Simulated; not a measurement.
SnGeO3:
```
SnGeO3
1.0
    3.63236     0.00000     0.00000
    0.00000     3.63236     0.00000
    0.00000     0.00000     4.66668
Ge Sn O
1 1 3
Direct
  0.50000   0.50000   0.49386
  0.00000   0.00000   0.02647
  0.50000   0.50000   0.86767
  0.50000   0.00000   0.35900
  0.00000   0.50000   0.35900
```

Relaxed with PBEsol. Special points in fractions of this cell's reciprocal vectors: Γ (0.000, 0.000, 0.000); X (0.000, 0.500, 0.000); M (0.500, 0.500, 0.000); Z (0.000, 0.000, 0.500); R (0.000, 0.500, 0.500); A (0.500, 0.500, 0.500).

List the band energies nearest the Fermi level at these points for PBEsol in a plane-wave PAW code.

In eV from the Fermi level; about four levels below and three above (degenerate sets whole), none deeper than 8.9 eV; points with the same levels are listed once.

```tsv
k	below	above
Γ	-3.13 -3.13 -2.95 -2.95 -0.92	4.53 6.21 6.21
X	-4.18 -4.17 -3.29 -2.84	0.22 1.86 3.73
M	-4.52 -4.52 -3.10 -1.99 -1.70	3.78 4.73 4.73
Z	-3.52 -2.81 -2.81 -1.63	0.48 2.05 6.22 6.22
R	-4.10 -3.13 -3.09 0.00	3.33 4.15 4.24
A	-3.10 -2.68 -2.68 -1.70	3.77 4.44 4.44
```

Space group P4mm. A made-up cell: these elements were put on the sites of a structure type; neither database checked (COD, Materials Project) lists it. Whether it is the stable phase at ambient conditions was not checked. Symmetry was held in the PBEsol relaxation; whether a distortion lowers the energy is not shown. Scalar-relativistic: spin–orbit coupling is off unless named, which matters more the heavier the elements.

Potentials: the earlier of the program's two PAW sets. The files were generated under PBE; for other functionals the program regenerates the frozen cores, and for LDA and PBEsol the local potential too.
